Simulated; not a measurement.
Put YSi3 in Pmmm (No. 47): Y on 1h; Si on 2q and 1e. The cell of YSi3 is invented: 6-connected net of one element, guests in its cages (guest Y).

Method: DFT PBE, scalar-relativistic, plane waves, PAW. Cutoff 420 eV, Γ-centred mesh, Gaussian smearing, no spin polarisation.

Energies over the elements count from the elements' standard structures at the same level, with no fitted energy shifts.

**Question.** Give the relaxed lattice parameters and positions.

**Answer.**

Space group Pmmm (No. 47). a = 3.140 Å, b = 4.486 Å, c = 5.104 Å, α = 90.00°, β = 90.00°, γ = 90.00°
```
atom  site  symmetry       x       y       z
   Y    1h       mmm  0.5000  0.5000  0.5000
  Si    2q       mm2  0.0000  0.0000  0.2480
  Si    1e       mmm  0.0000  0.5000  0.0000
```

Y is surrounded by 12 Si at 3.00–3.02 Å and 2 Y at 3.14 Å; Si on a site of symmetry mm2 has 4 Si at 2.53–2.58 Å, 4 Y at 3.02 Å and 2 Si at 3.14 Å; around Si on a site of symmetry mmm lie 4 Si at 2.58 Å, 4 Y at 3.00 Å and 2 Si at 3.14 Å. Another local minimum with the same sites may exist.

**Question.** Where does its energy lie, and is it a metal?

**Answer.** The energy over the elements is −0.18 eV/atom and the gap on the 16×10×10 mesh of the 4-atom cell is 0 eV (a metal). A negative formation energy is needed for stability but isn't enough: competing phases decide.

The last run used Gaussian smearing of 0.10 eV. The cell is a metal run without spin; a magnetic state may lie lower. Symmetry constrained the relaxation, so the result can be a saddle point.

Wall time of the runs with 4 atoms in the input, where recorded: PBE single point, 2.2 s; PBE cell relaxation (2 runs), 30 s to 2.1 min each. They ran on one thread of Arm Neoverse V1. Launch command: `dft run input.yaml --threads 1 --pin off --max-ram 2560MiB --backend cpu --events-out ev --progress --plain --runs-dir out`. Each time covers all that its run computed. The hosts were shared with other jobs. The program was a development build.
